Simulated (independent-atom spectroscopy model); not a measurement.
Model calculation of the refractive index n = 1 − δ + i β from Henke atomic scattering factors, independent atoms; the tables cover 30 eV to 30 keV.

The intended calculation: Mg₂VCr₃S₈, density 3.176 g/cm³, photon energy 12398.4 eV.

Task: This was typed. What does the program do?

```yaml
formula: Mg2VCr3S8
density: 3.176   # g/cm3
photon_energy: 12   # eV
```

Result: It refuses the input: photon energy outside the tables. The typed 12 eV is below 30 eV. The sound input gives δ = 4.193e-06 and β = 1.101e-07.
